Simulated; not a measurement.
TiSe2 (CdI2 type), sliding energy of a bilayer

Interlayer sliding in a free bilayer taken from bulk TiSe2 (CdI2 type): the upper half of the atoms below is shifted in the plane.

```yaml
crystal:
  lattice:
    - [3.48104, 0.00000, 0.00000]
    - [1.74052, 3.01467, 0.00000]
    - [0.00000, 0.00000, 23.97983]
  atoms:
    - { symbol: Se, position: [0.33333, 0.33333, 0.31093] }
    - { symbol: Ti, position: [0.00000, 0.00000, 0.37639] }
    - { symbol: Se, position: [0.66667, 0.66667, 0.44114] }
    - { symbol: Se, position: [0.33333, 0.33333, 0.55886] }
    - { symbol: Ti, position: [0.00000, 0.00000, 0.62361] }
    - { symbol: Se, position: [0.66667, 0.66667, 0.68907] }
```

In-plane vectors a = (3.481, 0.000) Å, b = (1.741, 3.015) Å, area 10.49 Å². The shift is s times the vector a + b (length 6.029 Å), so s = 1 restores the start. Atoms relax along the normal only. γ = [E(shift) − E(0)] / area.

Method: PBE-D3(BJ) (plane waves to 420 eV, PAW, scalar-relativistic). k mesh 15×15×1 (Γ-centred), Fermi-Dirac smearing 0.05 eV. Energies are extrapolated to zero smearing. Forces were relaxed to 0.02 eV/Å only, which leaves the soft interlayer gap uncertain by some hundredths of an Å. TiSe2 is run without spin polarisation. TiSe2 was relaxed with its symmetry unable to fall. γ is measured from zero shift.

```tsv
shift (Å)	γ (mJ/m²)	gap between the layers (Å)
0.000	0	2.82
0.502	44	2.94
1.005	122	3.19
1.507	170	3.37
2.010	183	3.43
2.512	171	3.38
3.015	136	3.24
3.517	96	3.11
4.020	81	3.06
4.522	84	3.06
5.024	72	3.03
5.527	32	2.89
```

Key numbers:

| Property | Value |
|---|---|
| Highest computed γ on the line | 183 mJ/m² |
| Position of the highest point | s = 0.333 |
| Local minima between the ends | s = 0.667 |
| γ at the local minimum along the line, s = 0.667 | 81 mJ/m² |
| Steepest slope dγ/d(shift) before the first maximum (spline) | 1.6 GPa |
| Stacking at the highest point | Se above Se, Se above Ti, Ti above Se |
| Stacking at the lowest point | s = 0.000, Se above Se, Ti above Ti |
| Rise of the interlayer gap from the lowest to the highest point | 0.6 Å |

(The slope of γ gives the shear force per area between the displaced halves; near zero shift its curvature is an elastic stiffness.)
